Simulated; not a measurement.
EuO (rock salt, space group No. 225) at seven volumes, the unnamed program at the PBE level (PAW), scaled uniformly. One row is withheld.

```tsv
V (Å³/atom)	P (GPa)
14.754	11.40
15.240	6.91
15.727	?
16.213	0.00
16.700	-2.62
17.186	-4.87
17.672	-6.75
```

Task: Fit the shown pressures and predict the withheld one.

Result: P = (3/2)B₀(x^(7/2) − x^(5/2))[1 + (3/4)(B′ − 4)(x − 1)] with x = (V₀/V)^(2/3). Least squares on the six rows gives V₀ = 16.215 Å³/atom, B₀ = 96.2 GPa, B′ = 4.79. At V = 15.727, x = 1.0206 and P = 3.16 GPa. The run itself gave 3.05 GPa.

Space group Fm-3m (rock salt). The PBE relaxation kept the symmetry of its start. Magnetic state: ferromagnetic, chosen from 3 collinear starts compared on coarse meshes (ties went to the first, and starts can fall back to one state), not a proven ground state. Textbook magnetic order: ferromagnetic. Caveat: open 4f shells can settle in a state that is not the lowest. No Hubbard U is applied, and PBE makes EuO a metal here, whereas the real crystal is a ferromagnetic semiconductor. Spin–orbit coupling is left out wherever it is not named.

Potentials: the later of the program's two PAW sets.
